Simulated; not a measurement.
Method: DFT PBE, scalar-relativistic, plane waves, PAW. The final run on the 3-atom cell used 420 eV, a Γ-centred 12×12×6 mesh, 0.10 eV smearing and collinear spin.

Formation energies are uncorrected and count from the elements' standard states at the same level.

Q: Propose a candidate for a trigonal metal that holds Br and 1 more element, with a formation energy near −1.07 eV/atom, about 30 Å³ per atom and a net moment near 0.7 μB per atom, in a cell of 3 atoms.

A: TiBr2, space group P-3m1 (No. 164). Ti is surrounded by 6 Br at 2.68 Å; Br has 3 Ti at 2.68 Å.

```
CELL_PARAMETERS angstrom
3.73767 0.00000 0.00000
-1.86883 3.23691 0.00000
0.00000 0.00000 7.31657
ATOMIC_POSITIONS crystal
Ti 0.00000 0.00000 0.00000
Br 0.33333 0.66667 0.21810
Br 0.66667 0.33333 0.78190
```

The volume per atom is 29.5 Å³, the density is 3.9 g/cm³ and the energy over the elements is −1.07 eV/atom. The gap on the 12×12×6 mesh of the 3-atom cell is 0 eV (a metal). The net moment per atom is 0.67 μB and the moment by site is Ti 1.5 μB.

The cell was reached from a generator's guess, though it ends in a space group that the part of the Crystallography Open Database at hand lists for this formula. The answer needn't be unique; the calculation gave this one.

Weakly bound directions are ill-defined at this level, which has no dispersion term. In such compounds of Ti a zero gap at this level may well be an artefact, since no Hubbard U is applied. The reference form of Br is held partly by dispersion forces, which this level lacks. The magnetic state reached may not be the lowest. Symmetry constrained the relaxation, so the result can be a saddle point. Site moments count only spheres around the atoms; the net moment includes the space between them.

Cost: 3 of the runs behind this (PBE cell relaxation; inputs of 3 atoms) took 9 s to 2 min of wall time each, on one thread of Arm Neoverse V2. Launch command: `dft run input.yaml --threads 1 --pin off --max-ram 2560MiB --backend cpu --events-out ev --progress --plain --runs-dir out`. The hosts were shared, so the times are rough. The program was a development build.
